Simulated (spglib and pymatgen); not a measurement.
Film: SrIr2, Fd-3m, origin choice 1 (No. 227), a = b = c = 7.7110 Å, α = β = γ = 90.00°.

Substrate: ZnO, P6₃mc (No. 186), a = b = 3.2373 Å, c = 5.2221 Å, α = β = 90.00°, γ = 120.00°; face (001).

**Question.** Find a small coincidence cell for low-index faces of SrIr2 on ZnO (001), and its misfit.

**Answer.** One answer among several that fit: lattice matching after Zur and McGill, cells up to 250 Å², about 3 % in length and 1 % in angle, strain as put on the film; geometry alone, chemistry at the interface ignored.

```json
[
 {"film face": "(001)", "film meshes": "3", "substrate meshes": "10", "area (Å²)": "90.8", "side 1 (Å)": "5.61", "side 2 (Å)": "16.19", "angle (°)": "90.0", "strain 1 (%)": "+2.8", "strain 2 (%)": "-1.0"},
 {"film face": "(110)", "film meshes": "3", "substrate meshes": "14", "area (Å²)": "127.1", "side 1 (Å)": "5.61", "side 2 (Å)": "22.66", "angle (°)": "90.0", "strain 1 (%)": "+2.8", "strain 2 (%)": "-2.0"},
 {"film face": "(111)", "film meshes": "1", "substrate meshes": "3", "area (Å²)": "27.2", "side 1 (Å)": "5.61", "side 2 (Å)": "5.61", "angle (°)": "60.0", "strain 1 (%)": "+2.8", "strain 2 (%)": "+2.8"},
 {"film face": "(211)", "film meshes": "none", "substrate meshes": "–", "area (Å²)": "–", "side 1 (Å)": "–", "side 2 (Å)": "–", "angle (°)": "–", "strain 1 (%)": "–", "strain 2 (%)": "–"}
]
```

ZnO: Structure: Materials Project mp-2133, relaxed with DFT.

Coordinates from mp-318 of the Materials Project (computed, not measured). (spglib and pymatgen; tolerance 0.01 Å.)
